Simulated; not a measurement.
The cell whose phonons are given is a generated cell of ZnCu: the first start was made by placing the elements on the sites of a structure type, and the end was not matched to a known phase here, so it may be hypothetical. Known forms of ZnCu include space group No. 221.

Phonons of a relaxed structure of ZnCu by density-functional perturbation theory (low response-accuracy setting, no LO–TO term) at Γ and zone-boundary points with q components 0 or ½ of the primitive reciprocal vectors. Method: PBE (plane waves to 420 eV, PAW, scalar-relativistic). Γ-centred k-mesh 18×18×18, Fermi–Dirac smearing 0.05 eV. The values are rounded to 5 cm⁻¹; in metals and narrow-gap cells they move by 10 % and more with mesh and smearing.

```yaml
crystal:
  lattice:
    - [-1.82844, 1.82844, 3.90041]
    - [1.82844, -1.82844, 3.90041]
    - [1.82844, 1.82844, -3.90041]
  atoms:
    - { symbol: Cu, position: [0.75000, 0.25000, 0.50000] }
    - { symbol: Cu, position: [0.00000, 0.00000, 0.00000] }
    - { symbol: Zn, position: [0.25000, 0.75000, 0.50000] }
    - { symbol: Zn, position: [0.50000, 0.50000, 0.00000] }
```

Space group I4₁/amd (No. 141).

### Question
Are there soft modes? Where, and how strong?

### Answer
No instability shows at these points (nothing beyond 15i cm⁻¹, the threshold used here). Other wavevectors were not sampled, so this does not prove stability.

### Question
Give the phonon wavenumbers.

### Answer
```json
[
 {"q": "Γ", "wavenumbers (cm⁻¹; i marks imaginary)": "0 (×3), 120, 130 (×3), 180 (×2), 185 (×2), 205"},
 {"q": "N (½, 0, 0)", "wavenumbers (cm⁻¹; i marks imaginary)": "90, 100, 120 (×2), 125 (×2), 155, 165 (×2), 170, 180, 185"},
 {"q": "X (½, ½, 0)", "wavenumbers (cm⁻¹; i marks imaginary)": "80 (×2), 85 (×2), 120 (×2), 130 (×2), 200 (×2), 220 (×2)"},
 {"q": "M (½, ½, ½)", "wavenumbers (cm⁻¹; i marks imaginary)": "90 (×2), 100 (×2), 135 (×2), 155 (×2), 165 (×2), 210 (×2)"}
]
```

No spin polarisation in the result.
